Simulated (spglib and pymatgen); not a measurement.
Space group P6₃mc (No. 186); a = b = 4.590 Å, c = 7.438 Å, α = β = 90.00°, γ = 120.00°

| atom | site | symmetry | x | y | z |
|---|---|---|---|---|---|
| Mg | 2b | 3m. | 0.6667 | 0.3333 | 0.4960 |
| Te | 2b | 3m. | 0.3333 | 0.6667 | 0.3740 |

Task: What layers does a cut along (110) meet, and what is the surface unit cell?

Result: Surface mesh 7.438 Å × 7.950 Å, angle 90.0°, area 59.13 Å². The stacking repeats (up to a lateral shift) every 2.295 Å. Layers (atoms within 0.1 Å grouped), per mesh:

```json
[
 {"layer": "1", "height (Å)": "0.00", "atoms": "Mg2 Te2", "gap to next (Å)": "2.30"}
]
```

Coordinates from mp-1039 of the Materials Project (computed, not measured). Worked out with spglib and pymatgen to 0.01 Å.
